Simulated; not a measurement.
A run. Input:

Input:
```yaml
crystal:
  lattice:
    - [1.6044242295, 0.9263147608, 7.7719298427]
    - [-1.6044242295, 0.9263147608, 7.7719298427]
    - [0.0, -1.8526295216, 7.7719298427]
  atoms:
    - { symbol: Hf, position: [0.7796316194, 0.7796316194, 0.7796316194] }
    - { symbol: Hf, position: [0.2203683806, 0.2203683806, 0.2203683806] }
    - { symbol: Hf, position: [0.0, 0.0, 0.0] }
    - { symbol: N, position: [0.6120896958, 0.6120896958, 0.6120896958] }
    - { symbol: N, position: [0.3879103042, 0.3879103042, 0.3879103042] }
kpoints:
  mp_grid: { grid: [15, 15, 15] }
hamiltonian:
  xc: r2scan
  pseudopotentials: { kind: paw }
scf:
  occupations: { method: gaussian, width: 0.05 }
relax:
  f_tol: 0.01
  max_steps: 60
  cell: { stress_tol: 0.015 }
output: { eigenvalues: true }
```

Output (shortened):

```
basis.fft_grid_basis auto: the FFT boxes are laid along the combinations [[1, 0, -1], [0, 1, -1], [0, 0, 1]] of the cell's own vectors, 3.209, 3.209 and 7.990 …
Pseudopotential: Hf, paw, valence charge 26
Pseudopotential: N, paw, valence charge 5
Functional definition: r2SCAN
Crystal: 5 atoms, lattice volume = 69.304 Å³
Basis set: ecut = 500 eV, 1763 PW (Γ), FFT grids on a1−a3, a2−a3, a3, exchange–correlation on 96×96×240 points (64 copies of the dense FFT grid, shifted against one another)
Bands: 53, of which v1, the nominal top of the filled ones, is band 44 counted from 1 (43 counted from 0)
Symmetry: 12 space group operations
Space group: R-3m (ITA 166), of the structure as read, at distance tolerance 4.1e-5 Å
k-points: 344 of 3375
SCF iter   1: F=—  HF=-47976.798789 eV  |F-HF|=—  |Δ(HF+E_count)|=         —  Δρ=1.44e-2  dr2=5.28e-1  dr2_τ=2.77e-1  ethr=1.77e-3  ⟨swp⟩=4.7  Hψ=53812  notcnv=0  defer=249
preconditioner: auto → Kerker (q_TF=auto, 2.839 Å⁻¹)
SCF iter   2: F=—  HF=-47976.874448 eV  |F-HF|=—  |Δ(HF+E_count)|=   7.57e-2  Δρ=9.25e-3  dr2=2.57e-1  dr2_τ=3.69e-3  ethr=6.00e-4  ⟨swp⟩=2.0  Hψ=30791  notcnv=0  defer=1201
SCF iter   3: F=—  HF=-47976.862359 eV  |F-HF|=—  |Δ(HF+E_count)|=   1.21e-2  Δρ=5.56e-3  dr2=1.17e-1  dr2_τ=1.42e-3  ethr=2.93e-4  ⟨swp⟩=2.7  Hψ=26347  notcnv=0  defer=1201
SCF iter   4: F=—  HF=-47976.854048 eV  |F-HF|=—  |Δ(HF+E_count)|=   8.31e-3  Δρ=1.98e-3  dr2=8.60e-3  dr2_τ=2.14e-4  ethr=1.33e-4  ⟨swp⟩=2.0  Hψ=21541  notcnv=0  defer=1201
SCF iter   5: F=—  HF=-47976.853462 eV  |F-HF|=—  |Δ(HF+E_count)|=   5.86e-4  Δρ=9.58e-4  dr2=1.95e-3  dr2_τ=1.13e-4  ethr=9.77e-6  ⟨swp⟩=2.0  Hψ=27340  notcnv=0  defer=1201
SCF iter   6: F=—  HF=-47976.852841 eV  |F-HF|=—  |Δ(HF+E_count)|=   6.21e-4  Δρ=7.05e-4  dr2=4.00e-4  dr2_τ=1.35e-5  ethr=2.22e-6  ⟨swp⟩=2.0  Hψ=30058  notcnv=0  defer=1201
SCF iter   7: F=—  HF=-47976.852796 eV  |F-HF|=—  |Δ(HF+E_count)|=   4.46e-5  Δρ=2.23e-4  dr2=5.12e-5  dr2_τ=5.48e-6  ethr=4.55e-7  ⟨swp⟩=2.0  Hψ=31856  notcnv=0  defer=1201
SCF iter   8: F=—  HF=-47976.852797 eV  |F-HF|=—  |Δ(HF+E_count)|=   9.24e-7  Δρ=1.13e-4  dr2=1.02e-5  dr2_τ=1.14e-6  ethr=5.82e-8  ⟨swp⟩=2.0  Hψ=33314  notcnv=0  defer=1201
SCF iter  11: F=-47976.852796 eV  HF=-47976.852796 eV  |F-HF|=5.02e-10  |Δ(HF+E_count)|=   1.00e-8  Δρ=2.65e-6  dr2=7.16e-9  dr2_τ=2.11e-10  ethr=1.09e-10  ⟨swp⟩=4.4  Hψ=66238  notcnv=0
SCF 1 converged in 11 iterations: F = -47976.852796 eV  dr2 = 7.16e-9
relax step   1: F+E_penalty+E_count = -47976.85279619 eV  Δ(F+E_penalty+E_count) = +0.000e0 eV  max|allowed force component| = 8.963e-3 eV/Å  Δτ_max = 0.0000 Å  P = +0.016 GPa  Ω = 69.304 Å³  (11 SCF iters, dr2 threshold 1.00e-7 eV, accepted)
Crystal: 5 atoms, lattice volume = 69.365 Å³
Basis set: ecut = 500 eV, 1769 PW (Γ), FFT grids on a1−a3, a2−a3, a3, exchange–correlation on 96×96×240 points (64 copies of the dense FFT grid, shifted against one another)
iter 1 solved again at ethr=8.76e-7 eV; its pass at ethr=3.10e-3 eV (dr2=7.71e-4 eV) is discarded
SCF iter   1: F=—  HF=-47976.852211 eV  |F-HF|=—  |Δ(HF+E_count)|=         —  Δρ=4.43e-4  dr2=7.55e-4  dr2_τ=1.09e-3  ethr=8.76e-7  ⟨swp⟩=1.9  Hψ=57617  notcnv=0
preconditioner: auto → Kerker (q_TF=auto, 2.839 Å⁻¹)
SCF iter   2: F=—  HF=-47976.852729 eV  |F-HF|=—  |Δ(HF+E_count)|=   5.18e-4  Δρ=2.47e-4  dr2=2.86e-4  dr2_τ=1.74e-6  ethr=8.58e-7  ⟨swp⟩=2.0  Hψ=30171  notcnv=0
SCF iter   3: F=—  HF=-47976.852709 eV  |F-HF|=—  |Δ(HF+E_count)|=   2.06e-5  Δρ=1.06e-4  dr2=4.64e-5  dr2_τ=1.43e-6  ethr=3.25e-7  ⟨swp⟩=2.0  Hψ=26126  notcnv=0
SCF iter   4: F=—  HF=-47976.852692 eV  |F-HF|=—  |Δ(HF+E_count)|=   1.70e-5  Δρ=5.79e-5  dr2=9.46e-6  dr2_τ=2.23e-7  ethr=5.27e-8  ⟨swp⟩=2.2  Hψ=27410  notcnv=0
SCF iter   5: F=—  HF=-47976.852691 eV  |F-HF|=—  |Δ(HF+E_count)|=   3.27e-7  Δρ=3.19e-5  dr2=6.72e-7  dr2_τ=4.34e-8  ethr=1.08e-8  ⟨swp⟩=2.3  Hψ=30594  notcnv=0
SCF iter   6: F=—  HF=-47976.852691 eV  |F-HF|=—  |Δ(HF+E_count)|=   6.99e-7  Δρ=1.62e-5  dr2=1.49e-7  dr2_τ=4.14e-8  ethr=7.64e-10  ⟨swp⟩=2.0  Hψ=33364  notcnv=0
SCF iter   7: F=—  HF=-47976.852691 eV  |F-HF|=—  |Δ(HF+E_count)|=   1.47e-7  Δρ=7.19e-6  dr2=3.32e-8  dr2_τ=2.56e-9  ethr=1.69e-10  ⟨swp⟩=2.0  Hψ=33360  notcnv=0
SCF iter   8: F=—  HF=-47976.852691 eV  |F-HF|=—  |Δ(HF+E_count)|=   1.84e-8  Δρ=2.27e-6  dr2=6.79e-9  dr2_τ=3.60e-10  ethr=3.78e-11  ⟨swp⟩=2.0  Hψ=33360  notcnv=0
SCF iter   9: F=-47976.852691 eV  HF=-47976.852691 eV  |F-HF|=1.89e-10  |Δ(HF+E_count)|=  2.04e-10  Δρ=9.00e-7  dr2=7.53e-10  dr2_τ=6.08e-11  ethr=6.36e-12  ⟨swp⟩=5.0  Hψ=69071  notcnv=0
the search or the solves at the SCF's close seem to have found levels that the self-consistency loop had missed (the run counts 2) …
SCF 2 converged in 9 iterations: F = -47976.852691 eV  dr2 = 7.53e-10
relax step   2: F+E_penalty+E_count = -47976.85269053 eV  Δ(F+E_penalty+E_count) = +1.057e-4 eV  max|allowed force component| = 2.840e-2 eV/Å  Δτ_max = 0.0024 Å  P = -0.135 GPa  Ω = 69.365 Å³  energy of the carried Pulay correction = -1.374e-5 eV  (9 SCF …
Crystal: 5 atoms, lattice volume = 69.311 Å³
iter 1 solved again at ethr=4.78e-7 eV; its pass at ethr=3.10e-3 eV (dr2=4.21e-4 eV) is discarded
SCF iter   1: F=—  HF=-47976.852473 eV  |F-HF|=—  |Δ(HF+E_count)|=         —  Δρ=3.49e-4  dr2=4.09e-4  dr2_τ=7.56e-4  ethr=4.78e-7  ⟨swp⟩=1.8  Hψ=57498  notcnv=0
preconditioner: auto → Kerker (q_TF=auto, 2.839 Å⁻¹)
SCF iter   2: F=—  HF=-47976.852829 eV  |F-HF|=—  |Δ(HF+E_count)|=   3.55e-4  Δρ=1.90e-4  dr2=1.50e-4  dr2_τ=1.08e-6  ethr=4.65e-7  ⟨swp⟩=2.0  Hψ=30593  notcnv=0
SCF iter   3: F=—  HF=-47976.852815 eV  |F-HF|=—  |Δ(HF+E_count)|=   1.42e-5  Δρ=8.51e-5  dr2=2.77e-5  dr2_τ=1.00e-6  ethr=1.70e-7  ⟨swp⟩=2.0  Hψ=26126  notcnv=0
SCF iter   4: F=—  HF=-47976.852808 eV  |F-HF|=—  |Δ(HF+E_count)|=   6.04e-6  Δρ=4.24e-5  dr2=5.65e-6  dr2_τ=1.56e-7  ethr=3.15e-8  ⟨swp⟩=2.0  Hψ=24396  notcnv=0
SCF iter   5: F=—  HF=-47976.852807 eV  |F-HF|=—  |Δ(HF+E_count)|=   1.31e-6  Δρ=2.48e-5  dr2=3.90e-7  dr2_τ=2.57e-8  ethr=6.42e-9  ⟨swp⟩=2.0  Hψ=19946  notcnv=0
SCF iter   6: F=—  HF=-47976.852807 eV  |F-HF|=—  |Δ(HF+E_count)|=  7.86e-10  Δρ=1.08e-5  dr2=6.73e-8  dr2_τ=1.68e-8  ethr=4.44e-10  ⟨swp⟩=2.0  Hψ=33367  notcnv=0
SCF iter   7: F=—  HF=-47976.852807 eV  |F-HF|=—  |Δ(HF+E_count)|=   6.10e-8  Δρ=4.95e-6  dr2=1.63e-8  dr2_τ=1.09e-9  ethr=7.64e-11  ⟨swp⟩=2.0  Hψ=33381  notcnv=0
SCF iter   8: F=—  HF=-47976.852807 eV  |F-HF|=—  |Δ(HF+E_count)|=   5.06e-9  Δρ=1.77e-6  dr2=3.80e-9  dr2_τ=1.53e-10  ethr=1.86e-11  ⟨swp⟩=2.0  Hψ=33359  notcnv=0
SCF iter  12: F=-47976.852807 eV  HF=-47976.852807 eV  |F-HF|=1.46e-11  |Δ(HF+E_count)|=    0.00e0  Δρ=2.46e-8  dr2=5.14e-13  dr2_τ=2.98e-14  ethr=1.00e-12  ⟨swp⟩=5.6  Hψ=79521  notcnv=0
SCF 3 converged in 12 iterations: F = -47976.852807 eV  dr2 = 5.14e-13
relax step   3: F+E_penalty+E_count = -47976.85280710 eV  Δ(F+E_penalty+E_count) = -1.091e-5 eV  max|allowed force component| = 1.714e-3 eV/Å  Δτ_max = 0.0004 Å  P = -0.007 GPa  Ω = 69.311 Å³  energy of the carried Pulay correction = -1.679e-6 eV  (12 SCF iters, accepted)
Crystal: 5 atoms, lattice volume = 69.311 Å³
iter 1 solved again at ethr=5.50e-8 eV; its pass at ethr=3.10e-3 eV (dr2=4.84e-5 eV) is discarded
SCF iter   1: F=—  HF=-47976.852810 eV  |F-HF|=—  |Δ(HF+E_count)|=         —  Δρ=5.48e-7  dr2=7.34e-11  dr2_τ=6.56e-11  ethr=5.50e-8  ⟨swp⟩=3.3  Hψ=106620  notcnv=0
preconditioner: auto → Kerker (q_TF=auto, 2.839 Å⁻¹)
SCF iter   2: F=—  HF=-47976.852809 eV  |F-HF|=—  |Δ(HF+E_count)|=   1.40e-6  Δρ=2.61e-7  dr2=9.28e-12  dr2_τ=1.32e-11  ethr=1.00e-12  ⟨swp⟩=3.4  Hψ=48997  notcnv=0
SCF iter   3: F=—  HF=-47976.852809 eV  |F-HF|=—  |Δ(HF+E_count)|=  2.91e-11  Δρ=1.72e-7  dr2=4.69e-12  dr2_τ=2.09e-12  ethr=1.00e-12  ⟨swp⟩=7.1  Hψ=86139  notcnv=0
SCF iter   4: F=-47976.852809 eV  HF=-47976.852809 eV  |F-HF|=7.28e-12  |Δ(HF+E_count)|=  7.28e-12  Δρ=4.70e-8  dr2=8.32e-13  dr2_τ=2.08e-13  ethr=1.00e-12  ⟨swp⟩=5.0  Hψ=77417  notcnv=0
SCF 4 converged in 4 iterations: F = -47976.852809 eV  dr2 = 8.32e-13
relax step   4: F+E_penalty+E_count = -47976.85280875 eV  Δ(F+E_penalty+E_count) = -1.651e-6 eV  max|allowed force component| = 1.714e-3 eV/Å  Δτ_max = 0.0000 Å  P = -0.007 GPa  Ω = 69.311 Å³  stress off target by 1.25e-2 GPa  SCF on the basis re-selected at …
basis re-selected at this cell: Δ(F+E_penalty+E_count) = -1.651e-6 eV, ΔP = +0.000 GPa vs the last step
the relaxation is at rest under the 12 symmetry operations that the run kept from its start: a minimum is not shown …
SCF converged after 4 iterations
Stability not checked: this state was not tested for a lower state beside it, because too few of the mixer's solves of this state at the end of the SCF gave a …
Free energy (F): -47976.852809 eV
Harris-Foulkes:  -47976.852809 eV  (|F-HF|=7.28e-12)
Internal energy: -47976.851226 eV  (E = F + TS)
E sigma→0 (E₀):  -47976.852018 eV
Entropy (-TS):   -0.001582 eV (-0.316 meV/atom)
Fermi energy:    21.847914 eV
--- Per-component energies (eV) ---
  E_band       = 304.484003
  E_kinetic    = 1536.712337
  E_local      = -14719.077155  (includes V_loc(G=0)·N_el)
  E_nonlocal   = -3655.152391
  E_hartree    = 6958.525393
  E_xc         = -972.403988
  E_vxc        = -1052.526667  (∫ρ·V_xc dr)
  E_paw        = -21113.939075  (= ΣΔE_a)
  E_vpaw       = 4224.841494  (= ΣTr[D̂ρ^β])
  E_aug_tail   = 0.000030  (compensation charges beyond the density's cutoff)
  E_vtau       = 52.635547  (kinetic-family band-sum trace: ∫τ·v_τ [+ j·A + Jᵃ·Aᵃ] dr)
  E_ewald      = -16012.421814
  E_core_change = 0.905436  (= ΣΔE_core)
  E_smearing   = -0.001582  (= −TS)
  E_closure    =  0.000000  (closes the sum)
  Σ components = -47976.852809   (vs F -47976.852809, Δ=0.00e0)
  [band-id]    e_kinetic+e_local+e_nonlocal+2·e_hartree+e_vxc+e_vpaw+e_augmentation_tail+e_vtau = 304.483981   (vs E_band 304.484003, Δ=-2.17e-5)
--- Forces (eV/Å), atoms counted from 1 ---
  atom   1  Hf     0.00000000     0.00000000    -0.00171390
  atom   2  Hf     0.00000000     0.00000000     0.00171390
  atom   3  Hf     0.00000000     0.00000000     0.00000000
  atom   4  N      0.00000000     0.00000000    -0.00097200
  atom   5  N      0.00000000     0.00000000     0.00097200
  max |Σ_I F_I| component: 6.94e-18 eV/Å
--- Stress (GPa, compression-positive) ---
       -0.012474       0.000000       0.000000
        0.000000      -0.012474       0.000000
        0.000000       0.000000       0.005392
  P = ⅓ Tr σ = -0.0065 GPa (-0.065 kbar)
--- Band table (eV; the first three rows and the last of 344) ---
  k-point 0: bands = ["-42.7375", "-41.7436", "-41.7043", "-11.0421", "-10.5570", "-10.5570", "-10.1189", "-9.5818", "-9.5075", "-9.5075", "-9.4385", "-9.4385", "4.1639", "5.5970", "8.8720", "8.8720", "8.8743", "8.9265", "8.9292", "8.9292", "8.9526", …
  k-point 1: bands = ["-42.7358", "-41.7416", "-41.7031", "-11.0340", "-10.5927", "-10.5637", "-10.1053", "-9.5975", "-9.5202", "-9.5149", "-9.4666", "-9.4431", "4.2314", "5.5820", "8.8733", "8.8740", "8.8763", "8.9264", "8.9279", "8.9289", "8.9494", …
  k-point 2: bands = ["-42.7309", "-41.7359", "-41.6996", "-11.0111", "-10.6891", "-10.5827", "-10.0711", "-9.6544", "-9.5570", "-9.5354", "-9.5302", "-9.4563", "4.4200", "5.5389", "8.8776", "8.8794", "8.8822", "8.9208", "8.9277", "8.9296", "8.9409", …
  k-point 343: bands = ["-42.7358", "-41.7420", "-41.7027", "-11.0590", "-10.5910", "-10.5637", "-9.9971", "-9.6838", "-9.5226", "-9.5140", "-9.4649", "-9.4439", "4.2929", "5.5085", "8.8735", "8.8740", "8.8751", "8.9215", "8.9273", "8.9289", "8.9494", …
--- Relaxed structure (3 steps of the walk, 2 accepted, 1 SCFs on fresh bases) ---
  F+E_penalty+E_count = -47976.85280875 eV   max|allowed force component| = 1.714e-3 eV/Å   (the final SCF, on the basis selected at the relaxed cell)
  cell:  # Å, volume = 69.3114 Å³
    - [1.6047002409889513, 0.9264741161036281, 7.7700892982104754]
    - [-1.6047002409889513, 0.9264741161036281, 7.7700892982104754]
    - [0.0, -1.8529482322072575, 7.7700892982104754]
  atoms:
    - { symbol: Hf, position: [0.7796124509122219, 0.7796124509122219, 0.7796124509122216] }
    - { symbol: Hf, position: [0.2203875490877786, 0.2203875490877786, 0.2203875490877786] }
    - { symbol: Hf, position: [0.0, 0.0, 0.0] }
    - { symbol: N, position: [0.6120719453066693, 0.6120719453066693, 0.6120719453066692] }
    - { symbol: N, position: [0.38792805469333097, 0.38792805469333097, 0.38792805469333097] }
```

Cost: roughly 12 core-minutes on shared cores.

The first step of the workflow began from a Materials Project structure, measured or hypothetical; the Crystallography Open Database copy checked does not list it. Its standing as an ambient phase is unchecked. The r²SCAN relaxation kept the symmetry of its start; whether a distortion lowers the energy is not shown. No spin polarisation was allowed. Spin–orbit coupling is left out wherever it is not named.

Potentials: the later of the program's two PAW sets.

The program is a plane-wave DFT code.
